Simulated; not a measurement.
A starting guess for CdTe:

```yaml
crystal:
  lattice:
    - [4.68936, 0.00000, 0.00000]
    - [-2.34468, 4.06110, 0.00000]
    - [0.00000, 0.00000, 7.68008]
  atoms:
    - { symbol: Cd, position: [0.66667, 0.33333, 0.00000] }
    - { symbol: Cd, position: [0.33333, 0.66667, 0.50000] }
    - { symbol: Te, position: [0.66667, 0.33333, 0.62520] }
    - { symbol: Te, position: [0.33333, 0.66667, 0.12520] }
```

### Question
What pressure does PBEsol (plane waves, PAW) find here?

### Answer
-2.4 GPa.

### Question
Cell and atoms are relaxed under the start's symmetry. What changes?

### Answer
The volume shrinks by 6.5 % and the energy changes by -19 meV/atom; space group P6_3mc. Structure at the end of this first relaxation, on a coarse k-mesh:
```yaml
crystal:
  lattice:
    - [4.58391, 0.00000, 0.00000]
    - [-2.29196, 3.96979, 0.00000]
    - [0.00000, 0.00000, 7.51591]
  atoms:
    - { symbol: Cd, position: [0.66667, 0.33333, 0.99981] }
    - { symbol: Cd, position: [0.33333, 0.66667, 0.49981] }
    - { symbol: Te, position: [0.66667, 0.33333, 0.62539] }
    - { symbol: Te, position: [0.33333, 0.66667, 0.12539] }
```

A made-up cell: these elements were put on the sites of a structure type; the Crystallography Open Database copy checked does not list it. It is not the phase usual at ambient conditions (space group No. 216). Symmetry was held in the PBEsol (later HSE06) relaxation; its stability against distortions is not shown here. Scalar-relativistic: spin–orbit coupling is off unless named, which matters more the heavier the elements.

Potentials: the later of the program's two PAW sets.
